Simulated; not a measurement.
CaIn$_{2}$:
```yaml
crystal:
  lattice:
    - [4.96334, 0.00000, 0.00000]
    - [-2.48167, 4.29838, 0.00000]
    - [0.00000, 0.00000, 7.80578]
  atoms:
    - { symbol: Ca, position: [0.00000, 0.00000, 0.75000] }
    - { symbol: Ca, position: [0.00000, 0.00000, 0.25000] }
    - { symbol: In, position: [0.33333, 0.66667, 0.95197] }
    - { symbol: In, position: [0.66667, 0.33333, 0.04803] }
    - { symbol: In, position: [0.66667, 0.33333, 0.45197] }
    - { symbol: In, position: [0.33333, 0.66667, 0.54803] }
```

Relaxed with PBE. Special points in fractions of this cell's reciprocal vectors: Γ (0.000, 0.000, 0.000); M (0.500, 0.000, 0.000); K (0.333, 0.333, 0.000); A (0.000, 0.000, 0.500); L (0.500, 0.000, 0.500); H (0.333, 0.333, 0.500).

List the band energies nearest the Fermi level at these points for plane-wave PAW PBE.

In eV from the Fermi level; about four levels below and three above (degenerate sets whole), none deeper than 8.9 eV; points with the same levels are listed once.

| k | below | above |
|---|---|---|
| Γ | -4.64 -1.12 -1.12 -0.15 | 0.43 0.73 0.93 0.93 |
| M | -1.71 -1.67 -1.27 -0.34 | 1.10 2.08 2.32 2.32 |
| K | -3.61 -1.92 -1.82 -1.82 | 1.23 1.81 2.08 2.08 |
| A | -0.49 -0.49 -0.49 -0.49 | 0.48 0.48 1.31 1.31 1.31 1.31 |
| L | -1.50 -1.50 -1.21 -1.21 | 0.52 0.52 0.94 0.94 |
| H | -2.95 -2.95 -0.79 -0.79 | 0.84 0.84 2.13 2.13 |

Space group P6_3/mmc. The first step of the workflow began from a Materials Project structure, measured or hypothetical; the Crystallography Open Database copy checked does not list it. Whether it is the stable phase at ambient conditions was not checked. Symmetry was held in the PBE relaxation; whether a distortion lowers the energy is not shown. Spin–orbit coupling is left out wherever it is not named.

Potentials: the later of the program's two PAW sets.
